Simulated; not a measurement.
YbSe (rock salt, Fm-3m) at seven volumes, DFT-r²SCAN with PAW potentials, scaled uniformly. One row is withheld.

| V (Å³/atom) | P (GPa) |
|---|---|
| 22.472 | 6.42 |
| 23.213 | ? |
| 23.954 | 1.80 |
| 24.695 | -0.01 |
| 25.436 | -1.55 |
| 26.177 | -2.86 |
| 26.917 | -3.99 |

Question: Fit the shown pressures and predict the withheld one.

Answer: P = (3/2)B₀(x^(7/2) − x^(5/2))[1 + (3/4)(B′ − 4)(x − 1)] with x = (V₀/V)^(2/3). Least squares on the six rows gives V₀ = 24.691 Å³/atom, B₀ = 55.6 GPa, B′ = 4.31. At V = 23.213, x = 1.0420 and P = 3.92 GPa. The run itself gave 3.92 GPa.

The workflow started from an entry of the Crystallography Open Database (COD). Whether it is the stable phase at ambient conditions was not checked. The cell was relaxed with r²SCAN under the symmetry of its start; whether a distortion lowers the energy is not shown. The workflow began spin-polarised and lost its moments. The 4f shell is in the valence. No Hubbard U is applied, and the runs show no band gap from the smallest volume to the largest, whereas real YbSe is a semiconductor at ambient pressure; V₀, B₀ and B′ belong to this gapless state. Spin–orbit coupling is left out wherever it is not named.

Potentials: the later of the program's two PAW sets.
